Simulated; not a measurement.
Problem. YSi2Pd2 in space group I4/mmm (No. 139; Y on 2a, Si on 4e, Pd on 4d) is relaxed with r²SCAN in a plane-wave PAW code. What lattice parameters of the conventional cell result?

Solution. a = 4.135 Å, c = 9.933 Å.

Problem. Give the free coordinates with the occupied sites.

Solution. In one choice of origin and axes:

```json
[
 {"atom": "Y", "site": "2a", "symmetry": "4/mmm", "x": "0.0000", "y": "0.0000", "z": "0.0000"},
 {"atom": "Si", "site": "4e", "symmetry": "4mm", "x": "0.0000", "y": "0.0000", "z": "0.3831"},
 {"atom": "Pd", "site": "4d", "symmetry": "-4m2", "x": "0.0000", "y": "0.5000", "z": "0.2500"}
]
```

Problem. Is it a metal or does it have a gap at this level?

Solution. No gap at this level.

The workflow started from a Materials Project entry (that database holds measured and hypothetical structures alike); the Crystallography Open Database files this formula in space group No. 139, but the cells were not matched. Whether it is the stable phase at ambient conditions was not checked. The cell was relaxed with r²SCAN under the symmetry of its start; its stability against distortions is not shown here. No spin polarisation was allowed. Spin–orbit coupling is left out wherever it is not named.

Potentials: the earlier of the program's two PAW sets.
